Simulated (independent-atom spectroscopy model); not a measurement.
## X-ray reflectivity of Cr / Co / MgF₂ / MgO

Model calculation of the specular X-ray reflectivity by Parratt recursion with Névot-Croce roughness and Henke factors; no beam divergence or background; θ is the grazing angle of incidence, not 2θ. Photon energy 8047.8 eV; layers from the top.

| layer | density (g/cm³) | thickness (nm) | roughness of its top (nm) |
| --- | --- | --- | --- |
| Cr | 6.17 | 50.8 | 0.61 |
| Co | 7.62 | 42 | 0.65 |
| MgF₂ | 2.8 | 29.7 | 0.36 |
| MgO | 3.58 | substrate | 0.51 |

```csv
θ (°),log₁₀ R
0.06,-0.02
0.07,-0.02
0.08,-0.02
0.09,-0.02
0.1,-0.03
0.11,-0.03
0.12,-0.03
0.13,-0.04
0.14,-0.04
0.15,-0.04
0.16,-0.05
0.17,-0.05
0.18,-0.05
0.19,-0.06
0.2,-0.06
0.21,-0.07
0.22,-0.07
0.23,-0.08
0.24,-0.09
0.25,-0.09
0.26,-0.10
0.27,-0.11
0.28,-0.12
0.29,-0.14
0.3,-0.15
0.31,-0.18
0.32,-0.21
0.33,-0.26
0.34,-0.33
0.35,-0.45
0.36,-0.57
0.37,-0.71
0.38,-0.81
0.39,-0.88
0.4,-1.00
0.41,-1.11
0.42,-1.17
0.43,-1.21
0.44,-1.24
0.45,-1.37
0.46,-1.48
0.47,-1.50
0.48,-1.54
0.49,-1.57
0.5,-1.58
0.51,-1.68
0.52,-1.84
0.53,-1.85
0.54,-1.79
0.55,-1.87
0.56,-1.93
0.57,-1.89
0.58,-1.97
0.59,-2.20
0.6,-2.17
0.61,-2.06
0.62,-2.10
0.63,-2.21
0.64,-2.24
0.65,-2.22
```

The reflectivity stays below one half from 0.34° on. Away from its ends the grid shows 4 minima deeper than 0.02 in log₁₀ R, and log₁₀ R is -2.2 at 0.65°. Above the critical angle this step would barely resolve the fastest fringes.
